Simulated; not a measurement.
Input:

Input:
```yaml
crystal:
  lattice:
    - [6.9323276561, 0.0, 0.0]
    - [0.0, 4.208009511, 0.0]
    - [0.0, 0.0, 7.2529864346]
  atoms:
    - { symbol: Y, position: [0.50766851, 0.25, 0.2075123403] }
    - { symbol: Y, position: [0.49233149, 0.75, 0.7924876597] }
    - { symbol: Y, position: [0.99233149, 0.75, 0.7075123403] }
    - { symbol: Y, position: [0.00766851, 0.25, 0.2924876597] }
    - { symbol: Ni, position: [0.3087668313, 0.25, 0.5809970502] }
    - { symbol: Ni, position: [0.6912331687, 0.75, 0.4190029498] }
    - { symbol: Ni, position: [0.1912331687, 0.75, 0.0809970502] }
    - { symbol: Ni, position: [0.8087668313, 0.25, 0.9190029498] }
    - { symbol: Ge, position: [0.6978618692, 0.25, 0.5887523201] }
    - { symbol: Ge, position: [0.3021381308, 0.75, 0.4112476799] }
    - { symbol: Ge, position: [0.8021381308, 0.75, 0.0887523201] }
    - { symbol: Ge, position: [0.1978618692, 0.25, 0.9112476799] }
kpoints:
  mp_grid: { grid: [6, 10, 6] }
  band_path:
    path:
      - [[0.0, 0.0, 0.0], [0.5, 0.0, 0.0], [0.5, 0.5, 0.0], [0.0, 0.5, 0.0], [0.0, 0.0, 0.0], [0.0, 0.0, 0.5], [0.5, 0.0, 0.5], [0.5, 0.5, 0.5], [0.0, 0.5, 0.5], [0.0, 0.0, 0.5]]  # Γ-X-S-Y-Γ-Z-U-R-T-Z
      - [[0.5, 0.0, 0.0], [0.5, 0.0, 0.5]]  # X-U
      - [[0.0, 0.5, 0.0], [0.0, 0.5, 0.5]]  # Y-T
      - [[0.5, 0.5, 0.0], [0.5, 0.5, 0.5]]  # S-R
    npoints: 9
hamiltonian:
  xc: r2scan
  pseudopotentials: { paw: { folder: ./paw }, kind: paw }
scf:
  n_extra_bands: 24
  convergence: { dr2_threshold: 0.0000000001 }
  occupations: { method: gaussian, width: 0.05 }
checkpoint: { write: metal.run }
output:
  forces: true
  stress: true
  eigenvalues: true
  cutoff_correction: 700 eV
  dos:
    e_range: [-15.0, 12.0]
    de: 0.05
    nscf_kmesh: { grid: [9, 15, 9] }
    projected: { site_lists: { cell: [Ge, Ni, Y] } }
```

Output (shortened):

```
Pseudopotential: Y, paw, valence charge 11
Pseudopotential: Ni, paw, valence charge 18
Pseudopotential: Ge, paw, valence charge 14
Functional definition: r2SCAN
Crystal: 12 atoms, lattice volume = 211.579 Å³
Basis set: ecut = 500 eV, 5385 PW (Γ), exchange–correlation on 216×128×216 points (64 copies of the dense FFT grid, shifted against one another)
Bands: 110, of which v1, the nominal top of the filled ones, is band 86 counted from 1 (85 counted from 0)
Symmetry: 8 space group operations
Space group: Pnma (ITA 62), of the structure as read, at distance tolerance 6.0e-5 Å
k-points: 96 of 360
SCF iter   1: F=—  HF=-56042.297050 eV  |F-HF|=—  |Δ(HF+E_count)|=         —  Δρ=6.81e-2  dr2=1.04e1  dr2_τ=3.69e-1  ethr=3.10e-3  ⟨swp⟩=5.5  Hψ=34704  notcnv=0  defer=441
preconditioner: auto → Kerker (q_TF=auto, 2.636 Å⁻¹)
SCF iter   2: F=—  HF=-56043.102984 eV  |F-HF|=—  |Δ(HF+E_count)|=   8.06e-1  Δρ=1.05e-1  dr2=1.44e1  dr2_τ=9.67e-2  ethr=3.10e-3  ⟨swp⟩=2.9  Hψ=21024  notcnv=0  defer=1741
SCF iter   3: F=—  HF=-56041.876857 eV  |F-HF|=—  |Δ(HF+E_count)|=    1.23e0  Δρ=2.12e-2  dr2=1.22e0  dr2_τ=4.33e-2  ethr=3.10e-3  ⟨swp⟩=2.0  Hψ=15026  notcnv=0  defer=1718
SCF iter   4: F=—  HF=-56041.806635 eV  |F-HF|=—  |Δ(HF+E_count)|=   7.02e-2  Δρ=1.40e-2  dr2=2.51e-1  dr2_τ=8.71e-3  ethr=7.10e-4  ⟨swp⟩=2.0  Hψ=12567  notcnv=0  defer=1718
SCF iter   5: F=—  HF=-56041.835936 eV  |F-HF|=—  |Δ(HF+E_count)|=   2.93e-2  Δρ=1.05e-2  dr2=1.49e-1  dr2_τ=1.55e-3  ethr=1.46e-4  ⟨swp⟩=2.0  Hψ=13441  notcnv=0  defer=1717
SCF iter   6: F=—  HF=-56041.845548 eV  |F-HF|=—  |Δ(HF+E_count)|=   9.61e-3  Δρ=1.06e-3  dr2=3.03e-3  dr2_τ=1.08e-4  ethr=8.66e-5  ⟨swp⟩=2.0  Hψ=12693  notcnv=0  defer=1717
SCF iter   7: F=—  HF=-56041.847941 eV  |F-HF|=—  |Δ(HF+E_count)|=   2.39e-3  Δρ=2.49e-3  dr2=1.02e-2  dr2_τ=4.26e-5  ethr=1.76e-6  ⟨swp⟩=2.0  Hψ=19730  notcnv=0  defer=1712
SCF iter   8: F=—  HF=-56041.848163 eV  |F-HF|=—  |Δ(HF+E_count)|=   2.22e-4  Δρ=7.35e-4  dr2=1.26e-3  dr2_τ=2.15e-5  ethr=1.76e-6  ⟨swp⟩=2.0  Hψ=11945  notcnv=0  defer=1712
SCF iter  16: F=-56041.848432 eV  HF=-56041.848432 eV  |F-HF|=2.91e-11  |Δ(HF+E_count)|=  1.46e-11  Δρ=1.04e-7  dr2=2.85e-11  dr2_τ=9.26e-13  ethr=1.00e-12  ⟨swp⟩=9.2  Hψ=52977  notcnv=0
SCF 1 converged in 16 iterations: F = -56041.848432 eV  dr2 = 2.85e-11
NSCF: frozen V_eff on 112 k-points
NSCF: frozen V_eff on 200 k-points
SCF converged after 16 iterations
Free energy (F): -56041.848432 eV
Harris-Foulkes:  -56041.848432 eV  (|F-HF|=2.91e-11)
Internal energy: -56041.839550 eV  (E = F + TS)
E sigma→0 (E₀):  -56041.843991 eV
Entropy (-TS):   -0.008882 eV (-0.740 meV/atom)
Estimated correction to a cutoff of 700 eV: -0.018746 eV
Fermi energy:    13.453827 eV
--- Per-component energies (eV) ---
  E_band       = -2191.830495
  E_kinetic    = 3011.819435
  E_local      = -24998.204710  (includes V_loc(G=0)·N_el)
  E_nonlocal   = 522.617789
  E_hartree    = 12447.099666
  E_xc         = -1403.456609
  E_vxc        = -1849.618922  (∫ρ·V_xc dr)
  E_paw        = -26118.083042  (= ΣΔE_a)
  E_vpaw       = -3881.566333  (= ΣTr[D̂ρ^β])
  E_aug_tail   = 0.001932  (compensation charges beyond the density's cutoff)
  E_vtau       = 108.920532  (kinetic-family band-sum trace: ∫τ·v_τ [+ j·A + Jᵃ·Aᵃ] dr)
  E_ewald      = -19497.474888
  E_core_change = -6.159123  (= ΣΔE_core)
  E_smearing   = -0.008882  (= −TS)
  E_closure    =  0.000000  (closes the sum)
  Σ components = -56041.848432   (vs F -56041.848432, Δ=0.00e0)
  [band-id]    e_kinetic+e_local+e_nonlocal+2·e_hartree+e_vxc+e_vpaw+e_augmentation_tail+e_vtau = -2191.830945   (vs E_band -2191.830495, Δ=-4.49e-4)
--- Forces (eV/Å), atoms counted from 1 ---
  atom   1  Y      0.00058974     0.00000000     0.00292668
  atom   2  Y     -0.00058974     0.00000000    -0.00292668
  atom   3  Y     -0.00058974     0.00000000     0.00292668
  atom   4  Y      0.00058974     0.00000000    -0.00292668
  atom   5  Ni    -0.00086701     0.00000000    -0.00079042
  atom   6  Ni     0.00086701     0.00000000     0.00079042
  atom   7  Ni     0.00086701     0.00000000    -0.00079042
  atom   8  Ni    -0.00086701     0.00000000     0.00079042
  atom   9  Ge    -0.00064700     0.00000000    -0.00130706
  atom  10  Ge     0.00064700     0.00000000     0.00130706
  atom  11  Ge     0.00064700     0.00000000    -0.00130706
  atom  12  Ge    -0.00064700     0.00000000     0.00130706
  max |Σ_I F_I| component: 5.42e-18 eV/Å
--- Stress (GPa, compression-positive) ---
       -0.009080       0.000000       0.000000
        0.000000       0.006385       0.000000
        0.000000       0.000000       0.001255
  P = ⅓ Tr σ = -0.0005 GPa (-0.005 kbar)
--- Band table (eV; the first three rows and the last of 96) ---
  k-point 0: bands = ["-93.1082", "-93.1082", "-93.1082", "-93.1082", "-52.0648", "-52.0647", "-52.0647", "-52.0646", "-52.0008", "-52.0008", "-52.0004", "-52.0004", "-51.9718", "-51.9717", "-51.9709", "-51.9709", "-30.2686", "-30.2499", "-30.2379", …
  k-point 1: bands = ["-93.1082", "-93.1082", "-93.1082", "-93.1082", "-52.0648", "-52.0647", "-52.0647", "-52.0646", "-52.0008", "-52.0008", "-52.0004", "-52.0004", "-51.9718", "-51.9717", "-51.9709", "-51.9709", "-30.2677", "-30.2522", "-30.2356", …
  k-point 2: bands = ["-93.1082", "-93.1082", "-93.1082", "-93.1082", "-52.0648", "-52.0647", "-52.0647", "-52.0646", "-52.0008", "-52.0008", "-52.0004", "-52.0004", "-51.9718", "-51.9717", "-51.9709", "-51.9709", "-30.2652", "-30.2568", "-30.2314", …
  k-point 95: bands = ["-93.1082", "-93.1082", "-93.1082", "-93.1082", "-52.0647", "-52.0647", "-52.0647", "-52.0647", "-52.0008", "-52.0008", "-52.0008", "-52.0008", "-51.9713", "-51.9713", "-51.9713", "-51.9713", "-30.2410", "-30.2410", "-30.2410", …
```

Cost: very roughly 14 core-minutes on shared cores.

The first step of the workflow began from a Materials Project structure, measured or hypothetical; the Crystallography Open Database copy checked does not list it. With Ni and Ge taken as one species the cell has the higher symmetry Imma, so it may be an ordered model of a mixed-site phase. Its standing as an ambient phase is unchecked. Symmetry was held in the r²SCAN relaxation; whether a distortion lowers the energy is not shown. No spin polarisation was allowed. Scalar-relativistic: spin–orbit coupling is off unless named, which matters more the heavier the elements.

Potentials: the earlier of the program's two PAW sets. The files were generated under PBE; for other functionals the program regenerates the frozen cores, and for LDA and PBEsol the local potential too.

The program is a plane-wave DFT code.
